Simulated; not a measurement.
MgTiNO:
```cif
data_MgNOTi
_chemical_formula_sum 'Ti1 N1 Mg1 O1'
_space_group_name_H-M_alt 'P 1'
_space_group_IT_number 1
_cell_length_a 2.95591
_cell_length_b 2.95591
_cell_length_c 4.30975
_cell_angle_alpha 90.000
_cell_angle_beta 90.000
_cell_angle_gamma 90.000
loop_
_space_group_symop_operation_xyz
  'x, y, z'
loop_
_atom_site_label
_atom_site_type_symbol
_atom_site_fract_x
_atom_site_fract_y
_atom_site_fract_z
_atom_site_occupancy
Ti1 Ti 0.00000 0.00000 0.00000 1
N1 N 0.50000 0.50000 0.00000 1
Mg1 Mg 0.50000 0.50000 0.50000 1
O1 O 0.00000 0.00000 0.50000 1
```

Relaxed with PBEsol.

### Question
Decompose the optical modes at the zone centre into irreducible representations, and say which are infrared and Raman allowed.

### Answer
Point group 4/mmm: Γ_opt = 3A2u + 3Eu. Infrared: A2u, Eu. Raman: none.

### Question
Assign frequencies (DFPT, PBEsol (plane waves, PAW)).

### Answer
Eu 275, A2u 331, A2u 410, Eu 458, Eu 504, A2u 547 cm⁻¹.

Space group P4/mmm. The start of the workflow was typed in or built on a structure type; neither database checked (COD, Materials Project) lists it. Its standing as an ambient phase is unchecked. The PBEsol relaxation kept the symmetry of its start; whether a distortion lowers the energy is not shown. The workflow began spin-polarised and lost its moments. The compound may be a true metal, but semilocal functionals without U, or a wrong spin order, can also close a gap. As this level gives no gap, phonon frequencies hold no LO–TO term and depend on the k-mesh and smearing (Fermi–Dirac, 0.1 eV here).

Potentials: the earlier of the program's two PAW sets. The files were generated under PBE; for other functionals the program regenerates the frozen cores, and for LDA and PBEsol the local potential too.
